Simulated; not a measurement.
BaAlHO2:
```
BaAlHO2
1.0
    3.85677     0.00000     0.00000
    0.00000     3.85677     0.00000
    0.00000     0.00000     4.01728
Ba Al O H
1 1 2 1
Direct
  0.50000   0.50000   0.50000
  0.00000   0.00000   0.00000
  0.50000   0.00000   0.00000
  0.00000   0.50000   0.00000
  0.00000   0.00000   0.50000
```

Relaxed with PBE. Special points in fractions of this cell's reciprocal vectors: Γ (0.000, 0.000, 0.000); X (0.000, 0.500, 0.000); M (0.500, 0.500, 0.000); Z (0.000, 0.000, 0.500); R (0.000, 0.500, 0.500); A (0.500, 0.500, 0.500).

### Question
List the band energies nearest the valence-band maximum at these points for PBE with spin–orbit coupling in a plane-wave PAW code.

### Answer
In eV from the valence-band maximum; about four levels below and three above (degenerate sets whole), none deeper than 8.9 eV; points with the same levels are listed once.

```csv
k,below,above
Γ,-0.78 -0.78 -0.73 -0.73,4.09 4.09 5.00 5.00
X,-1.58 -1.58 -1.47 -1.47,3.37 3.37 5.42 5.42
M,-1.96 -1.96 -0.04 -0.04,3.82 3.82 7.88 7.88
Z,-1.12 -1.12 -0.58 -0.58,2.41 2.41 6.25 6.25
R,-1.15 -1.15 -0.89 -0.89,4.29 4.29 4.47 4.47
A,-1.32 -1.32 0.00 0.00,6.02 6.02 6.07 6.07
```

Space group P4/mmm. The start of the workflow was typed in or built on a structure type; neither database checked (COD, Materials Project) lists it. Whether it is the stable phase at ambient conditions was not checked. Symmetry was held in the PBE relaxation; whether a distortion lowers the energy is not shown.

Potentials: the earlier of the program's two PAW sets.
